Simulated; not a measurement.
**LuTiF₃ and its competing phases**

Computed with DFT PBE, scalar-relativistic, plane waves, PAW. Settings: cutoff 420 eV, Γ-centred meshes spaced at most about 0.3 Å⁻¹, and about 0.25 Å⁻¹ or finer for metals (2π included), Gaussian smearing. Spin is collinear in cells that carry moments; the others ran without spin or lost their moments.

Formation energies are uncorrected and refer to the elements' standard structures at the same level (F₂ as a molecule).

These are static total energies at zero pressure. In such compounds of Ti a zero gap at this level may well be an artefact, since no Hubbard U is applied. Another magnetic order may lie lower.

The competitors are the elements and 4 reference phases of this chemical system (from databases or known types, among them LuF3), relaxed at the same level; some compounds that the Crystallography Open Database lists aren't among them, so the margin is a lower bound.

The candidate was reached from: RbTaO3 type (R3m).

```
CELL_PARAMETERS angstrom
3.25677 1.88030 2.18962
-3.25677 1.88030 2.18962
0.00000 -3.76060 2.18962
ATOMIC_POSITIONS crystal
Lu 0.53380 0.53380 0.53380
Ti 0.02949 0.02949 0.02949
F 0.98938 0.40567 0.40567
F 0.40567 0.98938 0.40567
F 0.40567 0.40567 0.98938
```

Question: Into what would it decompose?

Answer: Its formation energy is -2.334 eV/atom. The lowest competing mixture at this composition is this:

| phase | space group | source | share of atoms | ΔE_f (eV/atom) |
| --- | --- | --- | --- | --- |
| Ti | - | element | 0.2000 | -0.0055 |
| LuF3 | P-3m1 (No. 164) | Materials Project | 0.8000 | -3.975 |

The lowest database cell of Ti (-0.0055) lies slightly below the reference, hence the non-zero entry.

The mixture lies at -3.181 eV/atom, and the candidate lies at least 0.85 eV/atom above it. The candidate matches no cell in the subsets of the Crystallography Open Database and the Materials Project at hand. The margin is far too high for a likely synthesis. It carries parallel moments up to 1.6 μB.
